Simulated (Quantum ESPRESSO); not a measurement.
```
AlBO3
1.0
    2.25274     1.30062     4.63431
   -2.25274     1.30062     4.63431
    0.00000    -2.60124     4.63431
Al B O
2 2 6
Direct
  0.50000   0.50000   0.50000
  0.00000   0.00000   0.00000
  0.75000   0.75000   0.75000
  0.25000   0.25000   0.25000
  0.75000   0.44209   0.05791
  0.25000   0.55791   0.94209
  0.05791   0.75000   0.44209
  0.94209   0.25000   0.55791
  0.44209   0.05791   0.75000
  0.55791   0.94209   0.25000
```
The geometry is a computed Materials Project entry, not a measured one. It is AlBO3 in R-3c; whether this form has been observed was not checked. Stability against distortions was not tested.

A lattice sum over point charges, one formal value an element (Al +3, B +3, O -2), with no Sternheimer factor, costs far less than a self-consistent run. Taken along the main axis of each site's self-consistent tensor, it gives:

```
site                         V along that axis, point charges (a.u.)
---------------------------  ---------------------------------------
Al (atoms 1, 2)                                               -0.022
B (atoms 3, 4)                                                 0.273
O (atoms 5, 6, 7, 8, 9, 10)                                   -0.217
```

Problem. How do the values of a PBE PAW density (pw.x of a modified build of Quantum ESPRESSO, JTH datasets) with the all-electron reconstruction of Petrilli and co-workers compare?

Solution. 
```
site  Vzz, PAW (a.u.)  PAW over point charges
----  ---------------  ----------------------
Al             -0.044                     2.0
B               0.358                     1.3
O              -0.849                     3.9
```
  Cores are frozen. Against all-electron runs on small test molecules, this scheme's |Vzz| missed by −7 % on Al, +19 % on B, −2 to +6 % on O.
